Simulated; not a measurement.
A relaxation computed with an electronic-structure code, from input to last step.

```yaml
crystal:
  lattice:
    - [-4.2090172588, 4.2090172588, 0.0]
    - [0.0, 4.2090172588, -4.2090172588]
    - [-4.2090172588, 0.0, -4.2090172588]
  atoms:
    - { symbol: Mo, position: [0.0, 0.5, 0.5] }
    - { symbol: Mo, position: [0.5, 0.0, 0.0] }
    - { symbol: Mo, position: [0.0, 0.5, 0.0] }
    - { symbol: W, position: [0.5, 0.0, 0.5] }
    - { symbol: W, position: [0.0, 0.0, 0.5] }
    - { symbol: W, position: [0.5, 0.5, 0.0] }
    - { symbol: "N", position: [0.75, 0.75, 0.75] }
    - { symbol: "N", position: [0.25, 0.25, 0.25] }
    - { symbol: "N", position: [0.25, 0.75, 0.25] }
    - { symbol: "N", position: [0.75, 0.25, 0.75] }
    - { symbol: "N", position: [0.25, 0.25, 0.75] }
    - { symbol: "N", position: [0.75, 0.75, 0.25] }
    - { symbol: "N", position: [0.25, 0.75, 0.75] }
    - { symbol: "N", position: [0.75, 0.25, 0.25] }
basis:
  ecutwfc: 420
kpoints:
  mp_grid: { grid: [8, 8, 8] }
hamiltonian:
  xc: pbe
scf:
  occupations: { method: gaussian, width: 0.1 }
output:
  forces: true
  stress: true
  eigenvalues: true
relax:
  adjacent_minimum: "off"
  f_tol: 0.015
  max_steps: 60
  cell: { stress_tol: 0.15 }
```

```bash
dft run input.yaml --threads 2 --pin off --max-ram 5120MiB --backend cpu --events-out ev --progress --plain --runs-dir out
```

Method: DFT PBE, scalar-relativistic, plane waves, PAW.

Of 4 frames 3 are shown, positions in Å and forces in eV/Å; the SCF threshold varies from step to step. Steps run on the plane waves of an earlier cell, with a Pulay correction in the pressure. The basis is chosen afresh for the last frame, the zero of the energies, and at times for earlier ones too; energy and pressure step there, also at an unchanged geometry.

```xyz
14
Lattice="-4.2090 4.2090 0.0000 0.0000 4.2090 -4.2090 -4.2090 0.0000 -4.2090" Properties=species:S:1:pos:R:3:forces:R:3 pbc="T T T" step=1 free_energy_over_end_meV_per_atom=1.35 pressure_GPa=-0.14
Mo   -2.1045    2.1045   -4.2090    0.0000    0.0000    0.0000
Mo   -2.1045    2.1045    0.0000    0.0000    0.0000    0.0000
Mo    0.0000    2.1045   -2.1045    0.0000    0.0000    0.0000
W    -4.2090    2.1045   -2.1045    0.0000    0.0000    0.0000
W    -2.1045    0.0000   -2.1045    0.0000    0.0000    0.0000
W    -2.1045    4.2090   -2.1045    0.0000    0.0000    0.0000
N    -6.3135    6.3135   -6.3135    0.2157    0.0000    0.0000
N    -2.1045    2.1045   -2.1045   -0.2157    0.0000    0.0000
N    -2.1045    4.2090   -4.2090    0.0000    0.0000    0.0000
N    -6.3135    4.2090   -4.2090    0.0000    0.0000    0.0000
N    -4.2090    2.1045   -4.2090    0.0000    0.0000    0.3618
N    -4.2090    6.3135   -4.2090    0.0000    0.0000   -0.3618
N    -4.2090    4.2090   -6.3135    0.0000    0.3598    0.0000
N    -4.2090    4.2090   -2.1045    0.0000   -0.3598    0.0000
14
Lattice="-4.2088 4.2175 0.0000 0.0000 4.2175 -4.1986 -4.2088 0.0000 -4.1986" Properties=species:S:1:pos:R:3:forces:R:3 pbc="T T T" step=2 free_energy_over_end_meV_per_atom=0.09 pressure_GPa=0.12
Mo   -2.1044    2.1088   -4.1986    0.0000    0.0000    0.0000
Mo   -2.1044    2.1088    0.0000    0.0000    0.0000    0.0000
Mo    0.0000    2.1088   -2.0993    0.0000    0.0000    0.0000
W    -4.2088    2.1088   -2.0993    0.0000    0.0000    0.0000
W    -2.1044    0.0000   -2.0993    0.0000    0.0000    0.0000
W    -2.1044    4.2175   -2.0993    0.0000    0.0000    0.0000
N    -6.3069    6.3263   -6.2979    0.0862    0.0000    0.0000
N    -2.1107    2.1088   -2.0993   -0.0862    0.0000    0.0000
N    -2.1044    4.2175   -4.1986    0.0000    0.0000    0.0000
N    -6.3132    4.2175   -4.1986    0.0000    0.0000    0.0000
N    -4.2088    2.1088   -4.1866    0.0000    0.0000    0.0869
N    -4.2088    6.3263   -4.2106    0.0000    0.0000   -0.0869
N    -4.2088    4.2295   -6.2979    0.0000    0.0798    0.0000
N    -4.2088    4.2056   -2.0993    0.0000   -0.0798    0.0000
14
Lattice="-4.2094 4.2228 0.0000 0.0000 4.2228 -4.1963 -4.2094 0.0000 -4.1963" Properties=species:S:1:pos:R:3:forces:R:3 pbc="T T T" step=4 free_energy_over_end_meV_per_atom=0.00 pressure_GPa=-0.11
Mo   -2.1047    2.1114   -4.1963    0.0000    0.0000    0.0000
Mo   -2.1047    2.1114    0.0000    0.0000    0.0000    0.0000
Mo    0.0000    2.1114   -2.0981    0.0000    0.0000    0.0000
W    -4.2094    2.1114   -2.0981    0.0000    0.0000    0.0000
W    -2.1047    0.0000   -2.0981    0.0000    0.0000    0.0000
W    -2.1047    4.2228   -2.0981    0.0000    0.0000    0.0000
N    -6.3039    6.3343   -6.2945    0.0052    0.0000    0.0000
N    -2.1149    2.1114   -2.0981   -0.0052    0.0000    0.0000
N    -2.1047    4.2228   -4.1963    0.0000    0.0000    0.0000
N    -6.3141    4.2228   -4.1963    0.0000    0.0000    0.0000
N    -4.2094    2.1114   -4.1804    0.0000    0.0000   -0.0025
N    -4.2094    6.3343   -4.2122    0.0000    0.0000    0.0025
N    -4.2094    4.2384   -6.2945    0.0000    0.0004    0.0000
N    -4.2094    4.2073   -2.0981    0.0000   -0.0004    0.0000
```

Time: 2.1 min on 2 threads of Intel(R) Xeon(R) Platinum 8259CL CPU @ 2.50GHz (Skylake/Cascade Lake), on a shared host, peak memory 1.1 GiB.

Spin–orbit coupling is left out, which can shift energies with elements as heavy as these.